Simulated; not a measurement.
# Two-dimensional MoTe2, first-principles data

MoTe2:
```yaml
crystal:
  lattice:
    - [3.47203, 0.00000, 0.00000]
    - [0.00000, 6.32789, 0.00000]
    - [0.00000, 0.00000, 49.00000]
  atoms:
    - { symbol: Te, position: [0.00000, 0.94346, 0.39603] }
    - { symbol: Te, position: [0.50000, 0.45216, 0.38430] }
    - { symbol: Mo, position: [0.00000, 0.55313, 0.42421] }
    - { symbol: Te, position: [0.50000, 0.80108, 0.45609] }
    - { symbol: Te, position: [0.00000, 0.29155, 0.46799] }
    - { symbol: Mo, position: [0.50000, 0.19148, 0.42805] }
    - { symbol: Te, position: [0.50000, 0.19892, 0.54391] }
    - { symbol: Te, position: [0.00000, 0.70845, 0.53201] }
    - { symbol: Mo, position: [0.50000, 0.80852, 0.57195] }
    - { symbol: Te, position: [0.00000, 0.05654, 0.60397] }
    - { symbol: Te, position: [0.50000, 0.54784, 0.61570] }
    - { symbol: Mo, position: [0.00000, 0.44687, 0.57579] }
```
Free-standing bilayer of the 1T′ phase (distorted octahedral coordination, not the semiconducting 2H phase) in the xy plane with vacuum along z and no interaction between images.

Method: the unnamed program at the r²SCAN+D4 level (PAW). Lattice and atoms are relaxed at this level; other levels are named.

### Structure

In-plane lattice: a = 3.472 Å, b = 6.328 Å
Distance between the outermost nuclei: 11.34 Å

### Electronic structure

Electronic character: metallic
Work function: 4.68 eV

Space group P2/m (bilayer, started shifted by a/2). The layer was typed in or built on a layer type; whether it exists free-standing was not checked. Symmetry was held in the r²SCAN+D4 relaxation; whether a distortion lowers the energy is not shown. The run is not spin-polarised. Spin–orbit coupling is left out wherever it is not named.

Potentials: the later of the program's two PAW sets.
